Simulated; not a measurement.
## Th₃Mg

Level of theory: DFT, PBEsol, scalar-relativistic, no spin polarisation; plane waves to 420 eV with PAW datasets, 10×10×10 k-mesh, Gaussian smearing of 0.05 eV. The datasets are the program's generated set soft_2.

```
Mg Th
1.0
    -2.42616    2.42616    4.94733
     2.42616   -2.42616    4.94733
     2.42616    2.42616   -4.94733
Mg Th
1 3
Direct
  0.00000 0.00000 0.00000
  0.50000 0.50000 0.00000
  0.75000 0.25000 0.50000
  0.25000 0.75000 0.50000
```

The chain of runs began from a structure of the Materials Project database, expanded in volume; all values here are this work's own. Such entries can be computed or ordered models and not known phases.

Path: Γ–X–P–N–Γ–M–S | S0–Γ | X–R | G–M, with Γ = (0.000, 0.000, 0.000), X = (0.000, 0.000, 0.500), P = (0.250, 0.250, 0.250), N = (0.000, 0.500, 0.000), M = (0.500, 0.500, -0.500), S = (0.310, 0.690, -0.310), S0 = (-0.310, 0.310, 0.310), R = (-0.120, 0.120, 0.500), G = (0.500, 0.500, -0.120) in reciprocal vectors of the calculation's cell.

Levels between -6 and 3 eV from the Fermi level at the path's named points:
```tsv
point	below E_F (eV)	above E_F (eV)
Γ	-5.31 -2.84 -2.29 -1.72 -0.66 -0.66 0.00	0.59 0.59 0.65 0.86 1.09 1.57 1.62 1.62 2.03 2.03 2.22 2.22 2.56 2.87 2.87 2.88 2.96
X	-3.75 -2.23 -1.53 -1.06 -0.65 -0.60	0.35 0.40 0.53 0.78 1.06 1.24 1.41 1.59 1.68 1.71 2.00 2.15 2.17 2.33 2.73 2.74 2.84 2.86 2.98
P	-3.54 -2.07 -1.94 -1.94 -0.22 -0.22	0.20 0.68 0.91 0.91 0.92 1.41 1.54 1.59 1.68 1.68 1.95 1.95 2.04 2.65 2.68 2.68 2.81 2.81 2.88 2.93
N	-2.73 -2.66 -1.57 -1.47 -1.10 -0.02 -0.02	0.21 0.37 0.40 0.72 0.87 1.36 1.46 1.55 1.71 2.00 2.14 2.32 2.40 2.42 2.45 2.60 2.75 2.89
M	-3.81 -2.96 -2.17 -1.99 -1.70 -1.70 -1.39	0.16 0.30 0.77 0.77 0.86 1.90 1.90 1.94 2.19 2.19 2.22 2.25 2.25 2.67 2.67 2.72 2.73 2.73 2.81 2.91
S and S0	-2.86 -2.25 -1.98 -1.61 -1.19 -1.07 -0.15 -0.01	0.59 0.69 0.97 1.22 1.38 1.45 1.76 1.84 1.98 2.07 2.11 2.15 2.46 2.53 2.56 2.73 2.96
R and G	-3.54 -2.44 -1.38 -1.04 -0.84 -0.40 -0.36	0.04 0.53 1.03 1.26 1.44 1.55 1.58 1.67 1.74 1.98 2.08 2.14 2.24 2.47 2.54 2.72 2.84 2.99
```

By these bands, is it a metal or an insulator, and if it has a gap, where are the band edges on this path?

A metal: bands cross the Fermi level.

For elements this heavy, spin–orbit coupling would shift levels and gaps; it isn't included here.

Run time: the PBEsol single point behind this (4 atoms in its input) took 44 s on 4 threads (processor not recorded). Launch command: `dft run input.yaml --threads 4 --pin off --max-ram 4096MiB --backend cpu --events-out ev --progress --plain --runs-dir out`. The program was a development build.
